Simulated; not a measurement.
In the unnamed program at the PBE level (PAW), CaGaN in the tetragonal phase (P4/nmm; Ga on 2c, Ca on 2c, N on 2c) relaxes to a = 3.590 Å, c = 7.564 Å. Ca has 5 nearest neighbours from 2.41 Å (square pyramidal). Against the elements it lies at -68 kJ/mol of atoms, with no fitted shifts.

Electronic character: metallic (no gap).

An equation-of-state fit gives a bulk modulus of 73.2 GPa.

The workflow started from an entry of the Crystallography Open Database (COD). Whether it is the stable phase at ambient conditions was not checked. The cell was relaxed with PBE under the symmetry of its start; whether a distortion lowers the energy is not shown. The references are the lowest solids computed at this level, not always the standard phases (solids in place of the gases). Spin–orbit coupling is left out wherever it is not named.

Potentials: the later of the program's two PAW sets.
